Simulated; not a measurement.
MgF₂:
Space group P4₂/mnm (No. 136); a = 4.557 Å, b = 4.557 Å, c = 3.014 Å, α = 90.00°, β = 90.00°, γ = 90.00°

| atom | site | symmetry | x | y | z |
|---|---|---|---|---|---|
| Mg | 2a | m.mm | 0.0000 | 0.0000 | 0.0000 |
| F | 4f | m.2m | 0.3030 | 0.3030 | 0.0000 |

Relaxed with LDA.

Question: Decompose the optical modes at the zone centre into irreducible representations, and say which are infrared and Raman allowed.

Answer: Point group 4/mmm: Γ_opt = A1g + A2g + A2u + B1g + 2B1u + B2g + Eg + 3Eu. Infrared: A2u, Eu. Raman: A1g, B1g, B2g, Eg.

Question: Assign frequencies (DFPT, the unnamed program at the LDA level (PAW); without the LO–TO term).

Answer: B1g 75, B1u 201, Eu 235, A2g 287, Eg 303, A2u 422, A1g 424, Eu 425, B1u 446, Eu 477, B2g 524 cm⁻¹.

Subscripts of B labels follow the axes of the standard setting.

Space group P4_2/mnm (rutile). Symmetry was held in the LDA relaxation; phonons on a q-mesh show no instability.

Potentials: the earlier of the program's two PAW sets. The files were generated under PBE; for other functionals the program regenerates the frozen cores, and for LDA and PBEsol the local potential too.
